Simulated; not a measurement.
Input file for the program:

Input:
```yaml
crystal:
  lattice:
    - [0.0, 1.8144007561, 1.8144007561]
    - [1.8144007561, 0.0, 1.8144007561]
    - [1.8144007561, 1.8144007561, 0.0]
  atoms:
    - { symbol: Cu, position: [0.0, 0.0, 0.0] }
kpoints:
  mp_grid: { grid: [19, 19, 19] }
  band_path:
    path:
      - [[0.0, 0.0, 0.0], [0.5, 0.0, 0.5], [0.625, 0.25, 0.625]]  # Γ-X-U
      - [[0.375, 0.375, 0.75], [0.0, 0.0, 0.0], [0.5, 0.5, 0.5], [0.5, 0.25, 0.75], [0.5, 0.0, 0.5]]  # K-Γ-L-W-X
    npoints: 18
basis: { xc_grid: 2 }
hamiltonian:
  xc: pbe
  pseudopotentials: { kind: paw }
scf:
  n_extra_bands: 8
  convergence: { dr2_threshold: 0.0000000001 }
  occupations: { method: gaussian, width: 0.1 }
checkpoint: { write: metal.run }
output:
  forces: true
  stress: true
  eigenvalues: true
  cutoff_correction: 700 eV
  dos:
    e_range: [-15.0, 12.0]
    de: 0.05
    nscf_kmesh: { grid: [29, 29, 29] }
    projected: { site_lists: { cell: [Cu] } }
```

Output (shortened):

```
Pseudopotential: Cu, paw, valence charge 19
Functional definition: PBE
Crystal: 1 atoms, lattice volume = 11.946 Å³
Basis set: ecut = 420 eV, 259 PW (Γ), exchange–correlation on 36×36×36 points (8 copies of the dense FFT grid, shifted against one another)
Bands: 18, of which v1, the nominal top of the filled ones, is band 10 counted from 1 (9 counted from 0)
Symmetry: 48 space group operations
Space group: Fm-3m (ITA 225), of the structure as read, at distance tolerance 2.3e-5 Å
k-points: 220 of 6859
SCF iter   1: F=—  HF=-6625.173353 eV  |F-HF|=—  |Δ(HF+E_count)|=         —  Δρ=7.80e-4  dr2=1.81e-5  ethr=1.77e-3  ⟨swp⟩=5.1  Hψ=19103  notcnv=0  defer=32
preconditioner: auto → none
SCF iter   2: F=—  HF=-6625.173423 eV  |F-HF|=—  |Δ(HF+E_count)|=   6.99e-5  Δρ=3.75e-4  dr2=3.80e-6  ethr=9.55e-8  ⟨swp⟩=2.7  Hψ=8343  notcnv=0  defer=103
SCF iter   3: F=—  HF=-6625.173436 eV  |F-HF|=—  |Δ(HF+E_count)|=   1.30e-5  Δρ=1.80e-4  dr2=7.53e-7  ethr=2.00e-8  ⟨swp⟩=2.0  Hψ=4377  notcnv=0  defer=103
SCF iter   4: F=—  HF=-6625.173438 eV  |F-HF|=—  |Δ(HF+E_count)|=   1.48e-6  Δρ=4.26e-6  dr2=5.38e-10  ethr=3.96e-9  ⟨swp⟩=2.0  Hψ=4269  notcnv=0  defer=103
SCF iter   5: F=—  HF=-6625.173438 eV  |F-HF|=—  |Δ(HF+E_count)|=   1.44e-9  Δρ=2.09e-6  dr2=1.20e-10  ethr=2.83e-12  ⟨swp⟩=2.0  Hψ=5345  notcnv=0  defer=103
SCF iter   6: F=-6625.173438 eV  HF=-6625.173438 eV  |F-HF|=2.36e-11  |Δ(HF+E_count)|=  7.82e-11  Δρ=1.93e-7  dr2=1.56e-12  ethr=1.00e-12  ⟨swp⟩=7.7  Hψ=15858  notcnv=0
SCF 1 converged in 6 iterations: F = -6625.173438 eV  dr2 = 1.56e-12
NSCF: frozen V_eff on 110 k-points
NSCF: frozen V_eff on 680 k-points
SCF converged after 6 iterations
Free energy (F): -6625.173438 eV
Harris-Foulkes:  -6625.173438 eV  (|F-HF|=2.36e-11)
Internal energy: -6625.171323 eV  (E = F + TS)
E sigma→0 (E₀):  -6625.172380 eV
Entropy (-TS):   -0.002115 eV (-2.115 meV/atom)
Estimated correction to a cutoff of 700 eV: -0.003336 eV
Fermi energy:    16.582050 eV
--- Per-component energies (eV) ---
  E_band       = -363.517164
  E_kinetic    = 299.786753
  E_local      = -4071.180775  (includes V_loc(G=0)·N_el)
  E_nonlocal   = 389.816124
  E_hartree    = 1792.703848
  E_xc         = -89.494297
  E_vxc        = -115.486130  (∫ρ·V_xc dr)
  E_paw        = -1662.887007  (= ΣΔE_a)
  E_vpaw       = -451.860981  (= ΣTr[D̂ρ^β])
  E_aug_tail   = 0.000242  (compensation charges beyond the density's cutoff)
  E_ewald      = -3283.916211
  E_smearing   = -0.002115  (= −TS)
  E_closure    = 0.000000  (closes the sum)
  Σ components = -6625.173438   (vs F -6625.173438, Δ=0.00e0)
  [band-id]    e_kinetic+e_local+e_nonlocal+2·e_hartree+e_vxc+e_vpaw+e_augmentation_tail = -363.517071   (vs E_band -363.517164, Δ=9.31e-5)
--- Forces (eV/Å), atoms counted from 1 ---
  atom   1  Cu     0.00000000     0.00000000     0.00000000
  max |Σ_I F_I| component: 0.0 eV/Å
--- Stress (GPa, compression-positive) ---
        0.003409       0.000000       0.000000
        0.000000       0.003409       0.000000
        0.000000       0.000000       0.003409
  P = ⅓ Tr σ = 0.0034 GPa (0.034 kbar)
--- Band table (eV; the first three rows and the last of 220) ---
  k-point 0: bands = ["-96.0326", "-53.3470", "-53.3470", "-53.3470", "7.1995", "13.5497", "13.5497", "13.5497", "14.3679", "14.3679", "39.0370", "41.4491", "41.4491", "41.4491", "43.9478", "43.9478", "43.9478", "47.6834"]
  k-point 1: bands = ["-96.0323", "-53.3498", "-53.3474", "-53.3474", "7.2999", "13.5283", "13.5689", "13.5689", "14.3603", "14.3603", "38.4345", "40.2150", "41.1180", "41.1180", "44.4246", "44.4246", "45.2425", "48.1696"]
  k-point 2: bands = ["-96.0312", "-53.3578", "-53.3486", "-53.3486", "7.5980", "13.4695", "13.6196", "13.6196", "14.3439", "14.3439", "36.1602", "39.6833", "40.4930", "40.4930", "45.4558", "45.4558", "45.8397", "49.3986"]
  k-point 219: bands = ["-96.0154", "-53.4176", "-53.4137", "-53.3861", "12.4472", "12.9384", "13.1394", "14.3309", "15.0615", "22.3401", "22.5374", "24.7981", "25.7221", "43.2427", "45.3115", "45.8847", "50.3608", "61.5824"]
```

Cost: roughly 12 core-seconds on shared cores.

The cell was relaxed with PBE under the symmetry of its start. No spin polarisation was allowed.

Potentials: the later of the program's two PAW sets.

The program is a plane-wave DFT code.
